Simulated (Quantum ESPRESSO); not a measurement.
Field gradients of TaN from PBE PAW (JTH datasets; density from pw.x of a modified build of Quantum ESPRESSO, gradients reconstructed from it by a script). The input of pw.x:

```
&CONTROL
  calculation = 'scf'
  prefix = 'x'
  pseudo_dir = './pseudo'
  outdir = './out'
  tprnfor = .true.
/
&SYSTEM
  ibrav = 0
  nat = 2
  ntyp = 2
  ecutwfc = 50
  ecutrho = 200
  occupations = 'smearing'
  smearing = 'fd'
  degauss = 0.006
  nbnd = 16
/
&ELECTRONS
  mixing_beta = 0.4
  electron_maxstep = 150
  conv_thr = 1e-10
/
ATOMIC_SPECIES
Ta 180.948 Ta.GGA_PBE-JTH.UPF
N 14.007 N.GGA_PBE-JTH.UPF
CELL_PARAMETERS angstrom
    2.939940118818     0.000000000000     0.000000000000
   -1.469970059409     2.546062828501     0.000000000000
    0.000000000000     0.000000000000     2.890180000000
ATOMIC_POSITIONS crystal
Ta     0.000000000000     0.000000000000     0.500000000000
N      0.666666666667     0.333333333333     0.000000000000
K_POINTS automatic
15 15 14 0 0 0
```
The geometry is a computed Materials Project entry, not a measured one. It is TaN in P-6m2; whether this form has been observed was not checked. Stability against distortions was not tested. The run has no spin polarisation.

Vzz is the sum of three terms, each taken along its main axis: the smooth valence density, the ions (nucleus and frozen core) with the augmentation charges of all other spheres, and the all-electron minus smooth density in the atom's own sphere. The split hangs on the datasets.  Cores are frozen. Ta had no test against all-electron runs. Spin–orbit coupling is left out, a limit on Ta. The run is metallic or nearly gapless at this level (smeared occupations), so gradients converge slowly with the k-mesh.

```csv
site,smooth valence density,ions and other spheres,own sphere,Vzz (a.u.)
Ta (atom 1),-0.030,0.044,[?],[?]
```

Complete the blanks.


- Ta (atom 1), own sphere: 0.261
- Ta (atom 1), Vzz (a.u.): 0.275
